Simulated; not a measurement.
SrF₂ (fluorite, space group No. 225) at seven volumes, DFT-PBEsol with PAW potentials, scaled uniformly. One row is withheld.

```tsv
V (Å³/atom)	P (GPa)	gap on the k-mesh (eV)
14.473	8.60	7.43
14.950	5.24	7.24
15.427	2.40	7.07
15.904	0.01	6.90
16.381	-2.00	6.75
16.858	-3.69	6.60
17.335	?	?
```

Task: Fit the shown pressures and predict the withheld one.

Result: P = (3/2)B₀(x^(7/2) − x^(5/2))[1 + (3/4)(B′ − 4)(x − 1)] with x = (V₀/V)^(2/3). Least squares on the six rows gives V₀ = 15.907 Å³/atom, B₀ = 72.9 GPa, B′ = 4.70. At V = 17.335, x = 0.9443 and P = -5.12 GPa. The run itself gave -5.12 GPa.

Task: Do the same for the gap.

Result: A parabola in y = ln(V/V₀) gives E_g = 6.90 + (-5.3)y + (3)y² eV; at y = 0.0860 that is 6.46 eV. The run gave 6.45 eV.

Space group Fm-3m (fluorite). The cell was relaxed with PBEsol under the symmetry of its start; of distortions, only those at the zone centre were tested. Spin–orbit coupling is left out wherever it is not named.

Potentials: the later of the program's two PAW sets.
